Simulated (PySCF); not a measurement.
# What different calculations give for H2OSi (SMILES O=[SiH2])

**Molecular properties.** Dipole moment: 3.76 D (B3LYP/def2-TZVPD, PySCF) [1]. Dipole moment: 3.94 D (CAM-B3LYP/def2-TZVPD, PySCF) [2]. Dipole moment: 3.49 D (PBE/def2-TZVPD, PySCF) [2]. Dipole moment: 3.47 D (PBE/def2-TZVPD, PySCF) [1]. Dipole moment: 3.77 D (PBE0/def2-TZVPD, PySCF) [1]. Dipole moment: 3.95 D (ωB97X/def2-TZVPD, PySCF) [2]. Highest occupied level: -8.08 eV (B3LYP/def2-TZVPD, PySCF) [1]. Highest occupied level: -9.75 eV (CAM-B3LYP/def2-TZVPD, PySCF) [2]. Highest occupied level: -6.83 eV (PBE/def2-TZVPD, PySCF) [1]. Highest occupied level: -6.81 eV (PBE/def2-TZVPD, PySCF) [2]. Highest occupied level: -8.32 eV (PBE0/def2-TZVPD, PySCF) [1]. Highest occupied level: -10.73 eV (ωB97X/def2-TZVPD, PySCF) [2]. Mean static polarisability: 30.6 bohr³ (B3LYP/def2-TZVPD, PySCF) [1]. Mean static polarisability: 30.1 bohr³ (CAM-B3LYP/def2-TZVPD, PySCF) [2]. Mean static polarisability: 31.9 bohr³ (PBE/def2-TZVPD, PySCF) [1]. Mean static polarisability: 30.3 bohr³ (PBE0/def2-TZVPD, PySCF) [1]. Mean static polarisability: 30.1 bohr³ (ωB97X/def2-TZVPD, PySCF) [2]. Orbital gap: 5.55 eV (B3LYP/def2-TZVPD, PySCF) [1]. Orbital gap: 8.47 eV (CAM-B3LYP/def2-TZVPD, PySCF) [2]. Orbital gap: 3.65 eV (PBE/def2-TZVPD, PySCF) [1]. Orbital gap: 6.02 eV (PBE0/def2-TZVPD, PySCF) [1]. Orbital gap: 10.56 eV (ωB97X/def2-TZVPD, PySCF) [2].

[1] gas phase, geometry ωB97X-D3(BJ)/def2-TZVP. [2] gas phase, geometry B3LYP-D3(BJ)/def2-TZVP.

Each value carries the errors of the level beside it; levels differ from row to row.
